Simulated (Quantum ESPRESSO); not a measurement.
```yaml
crystal:
  lattice:
    - [3.52805, 0.00000, 0.00000]
    - [0.00000, 3.52805, 0.00000]
    - [0.00000, 0.00000, 8.54790]
  atoms:
    - { symbol: Mg, position: [0.00000, 0.50000, 0.86003] }
    - { symbol: Ca, position: [0.50000, 0.00000, 0.15008] }
    - { symbol: H, position: [0.50000, 0.50000, 0.99032] }
    - { symbol: H, position: [0.00000, 0.00000, 0.99032] }
    - { symbol: Cl, position: [0.50000, 0.00000, 0.71038] }
    - { symbol: Cl, position: [0.00000, 0.50000, 0.29887] }
```
The cell was made here from a computed Materials Project entry: one of 2 Ca replaced by Mg, cell and atoms relaxed (PBE without dispersion, pw.x of a modified build of Quantum ESPRESSO, symmetry kept). The parent is CaHCl in P4/nmm; whether this form has been observed was not checked. The swapped cell is a model, not a known phase. Stability against distortions was not tested. The layers lie 3.5 Å apart; this gap hangs on dispersion, and neither it nor the stacking was checked against the measured crystal.

A lattice sum over point charges, one formal value an element (Ca +2, H -1, Cl -1, Mg +2), with no Sternheimer factor, costs far less than a self-consistent run. Taken along the main axis of each site's self-consistent tensor, it gives:

| site | V along that axis, point charges (a.u.) |
|---|---|
| Mg (atom 1) | 0.005 |
| Ca (atom 2) | -0.014 |
| Cl1 (atom 5) | -0.015 |
| Cl2 (atom 6) | -0.017 |

### Question
How do the values of PBE PAW (JTH datasets; density from pw.x of Quantum ESPRESSO, gradients reconstructed from it by a script) compare?

### Answer
| site | Vzz, PAW (a.u.) | PAW over point charges |
|---|---|---|
| Mg | 0.069 | 14 |
| Ca | 0.130 | -9.2 |
| Cl1 | -0.486 | 32 |
| Cl2 | -0.138 | 8.2 |
Along that axis the sign differs on Ca.  Cores are frozen. Against all-electron runs on small test molecules, this scheme's |Vzz| missed by −3 to −9 % on Cl. Mg, Ca had no test against all-electron runs.
